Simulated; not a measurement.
Zr₆Ga₂Co in space group P-62m (No. 189; Zr on 3f, Zr on 3g, Ga on 2c, Co on 1b), r²SCAN (plane waves, PAW), all energies at zero smearing, with the estimated change up to a 700 eV cutoff added, with one set of potentials and settings (totals compare only within such a set). Cell of 9 atoms (6 Zr, 2 Ga, 1 Co): -37886.022 eV.

| element | reference phase | E (eV/atom) |
|---|---|---|
| Zr | P6_3/mmc, 2 atoms in the cell | -4195.0260 |
| Ga | Cmce, 4 atoms in the cell | -3790.2689 |
| Co | Fm-3m, 1 atoms in the cell, spin-polarised | -5131.5584 |

Formation energy per atom, worked out: (-37886.022 − 6×(-4195.0260) − 2×(-3790.2689) − 1×(-5131.5584))/9 = -0.419 eV/atom (-40 kJ per mol of atoms), at 0 K, without zero-point energy or fitted corrections.

The workflow started from a Materials Project entry (that database holds measured and hypothetical structures alike); the Crystallography Open Database copy checked does not list it. Its standing as an ambient phase is unchecked. Symmetry was held in the r²SCAN relaxation; its stability against distortions is not shown here. The run is not spin-polarised. The references are the lowest solids computed at this level, not always the standard phases.

Potentials: the later of the program's two PAW sets.
